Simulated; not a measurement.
AlSiSnN:
```
CELL_PARAMETERS angstrom
      1.88670     1.08929     6.16502
     -1.88670     1.08929     6.16502
      0.00000    -2.17857     6.16502
ATOMIC_POSITIONS crystal
  Al 0.98450 0.98450 0.98450
  N  0.88164 0.88164 0.88164
  Sn 0.51139 0.51139 0.51139
  Si 0.37243 0.37243 0.37243
```

Relaxed with r²SCAN.

Map the electron localisation function on the plane through (0.984, 0.984, 0.984) spanned by u = [1, 0, 0] and v = [-1, 1, 1] in lattice vectors, from the unnamed program at the r²SCAN level (PAW).

x is the fraction of u, y of v (the angle between them is 55°; rows are the nearest grid lines); atoms in the plane: Al at (0.00, 0.00), N at (0.79, 0.90), Sn at (0.05, 0.53), Si at (0.78, 0.39).
```
y \ x   0.000  0.0909  0.182  0.273  0.364  0.455  0.545  0.636  0.727  0.818  0.909   1.00
------  -----  ------  -----  -----  -----  -----  -----  -----  -----  -----  -----  -----
1.00    0.737   0.069  0.389  0.167  0.044  0.042  0.256  0.731  0.760  0.852  0.263  0.737
0.921   0.121   0.053  0.521  0.378  0.108  0.029  0.087  0.721  0.609  0.497  0.897  0.121
0.842   0.621   0.176  0.456  0.409  0.162  0.041  0.017  0.257  0.833  0.564  0.809  0.621
0.763   0.486   0.170  0.167  0.205  0.106  0.042  0.018  0.021  0.243  0.710  0.757  0.486
0.684   0.247   0.264  0.103  0.063  0.061  0.069  0.086  0.085  0.111  0.205  0.237  0.247
0.605   0.033   0.217  0.306  0.089  0.084  0.260  0.460  0.458  0.492  0.415  0.222  0.033
0.526   0.005   0.001  0.261  0.257  0.079  0.392  0.726  0.682  0.603  0.808  0.346  0.005
0.474   0.147   0.003  0.162  0.255  0.084  0.265  0.721  0.683  0.338  0.802  0.690  0.147
0.395   0.605   0.301  0.282  0.232  0.113  0.065  0.460  0.650  0.410  0.394  0.843  0.605
0.316   0.699   0.479  0.294  0.211  0.096  0.033  0.096  0.487  0.573  0.486  0.569  0.699
0.237   0.719   0.322  0.116  0.069  0.048  0.031  0.026  0.133  0.653  0.901  0.910  0.719
0.158   0.800   0.346  0.064  0.023  0.030  0.050  0.067  0.069  0.176  0.774  0.925  0.800
0.0789  0.166   0.317  0.158  0.046  0.030  0.067  0.211  0.389  0.418  0.246  0.092  0.166
0.000   0.737   0.069  0.389  0.167  0.044  0.042  0.256  0.731  0.760  0.852  0.263  0.737
```

The density is the valence pseudo-density with augmentation charge, so density and ELF within about 1 Å of a nucleus are not all-electron values.

Space group R3m. The start of the workflow was typed in or built on a structure type; neither database checked (COD, Materials Project) lists it. Its standing as an ambient phase is unchecked. Symmetry was held in the r²SCAN relaxation; its stability against distortions is not shown here. Its formation energy is positive at this level, so the cell may be metastable or incomplete. Scalar-relativistic: spin–orbit coupling is off unless named, which matters more the heavier the elements.

Potentials: the earlier of the program's two PAW sets. The files were generated under PBE; for other functionals the program regenerates the frozen cores, and for LDA and PBEsol the local potential too.
